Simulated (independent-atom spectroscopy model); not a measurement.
**X-ray reflectivity of In₂O₃ / IrO₂ / GaAs**

Simulated: specular X-ray reflectivity by Parratt recursion with Névot-Croce roughness and Henke factors; no beam divergence or background; θ is the grazing angle of incidence, not 2θ. Photon energy 6930.3 eV; layers from the top.

```
layer  density (g/cm³)  thickness (nm)  roughness of its top (nm)
In₂O₃             6.51            20.8                       0.62
 IrO₂            11.36            3.26                       0.89
 GaAs             5.32       substrate                       0.66
```

```csv
θ (°),log₁₀ R
0.1,-0.02
0.15,-0.04
0.2,-0.05
0.25,-0.07
0.3,-0.10
0.35,-0.16
0.4,-0.34
0.45,-1.16
0.5,-0.87
0.55,-1.52
0.6,-1.95
0.65,-1.38
0.7,-1.69
0.75,-3.77
0.8,-2.10
0.85,-1.90
0.9,-2.31
0.95,-4.60
1,-2.63
1.05,-2.43
1.1,-2.79
1.15,-4.59
1.2,-3.27
1.25,-2.98
1.3,-3.27
1.35,-4.35
1.4,-3.87
1.45,-3.54
1.5,-3.79
1.55,-4.51
1.6,-4.21
1.65,-4.00
1.7,-4.29
1.75,-4.97
1.8,-4.49
1.85,-4.31
1.9,-4.62
1.95,-5.59
2,-4.90
2.05,-4.62
2.1,-4.84
2.15,-5.80
2.2,-5.49
2.25,-5.01
2.3,-5.11
2.35,-5.80
2.4,-6.26
2.45,-5.50
2.5,-5.47
2.55,-5.95
```

The reflectivity stays below one half from 0.4° on. Away from its ends the grid shows 11 minima deeper than 0.02 in log₁₀ R, and log₁₀ R is -5.9 at 2.55°.
